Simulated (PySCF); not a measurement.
## What different calculations give for CH3AlF+ (SMILES [CH3][Al+][F])

```json
[
 {"quantity": "highest occupied level", "value": "-17.44 eV", "level": "M06-2X/def2-TZVPD, PySCF", "conditions": "[1]"},
 {"quantity": "highest occupied level", "value": "-14.90 eV", "level": "PBE/def2-TZVPD, PySCF", "conditions": "[1]"},
 {"quantity": "mean static polarisability", "value": "29.8 bohr³", "level": "M06-2X/def2-TZVPD, PySCF", "conditions": "[1]"},
 {"quantity": "mean static polarisability", "value": "32.0 bohr³", "level": "PBE/def2-TZVPD, PySCF", "conditions": "[1]"},
 {"quantity": "orbital gap", "value": "9.92 eV", "level": "M06-2X/def2-TZVPD, PySCF", "conditions": "[1]"},
 {"quantity": "orbital gap", "value": "5.94 eV", "level": "PBE/def2-TZVPD, PySCF", "conditions": "[1]"}
]
```

[1] gas phase, geometry ωB97X-D3(BJ)/def2-TZVP.

Each value carries the errors of the level beside it; levels differ from row to row.
